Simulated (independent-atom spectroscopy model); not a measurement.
# Neutron scattering length density of La₄Ti₃O₁₂

Material: La₄Ti₃O₁₂, density 6.196 g/cm³ (from a DFT-relaxed cell). Calculated from tabulated bound coherent scattering lengths (real part) and cross sections, with absorption scaled as 1/v; nuclear scattering only.

Wavelength 4 Å.

| Property | Result |
| --- | --- |
| Scattering length density | 3.87 × 10⁻⁶ Å⁻² |
| Critical q | 0.0140 Å⁻¹ |
| Absorption coefficient | 0.504 cm⁻¹ |
| Incoherent coefficient | 0.0550 cm⁻¹ |
| N × coherent cross section (no crystal structure) | 0.374 cm⁻¹ |
| 1/e length, absorption and incoherent | 17.9 mm |
| X-ray scattering length density at Cu Kα (rₑNΣf₁, Henke) | 45.5 × 10⁻⁶ Å⁻² |
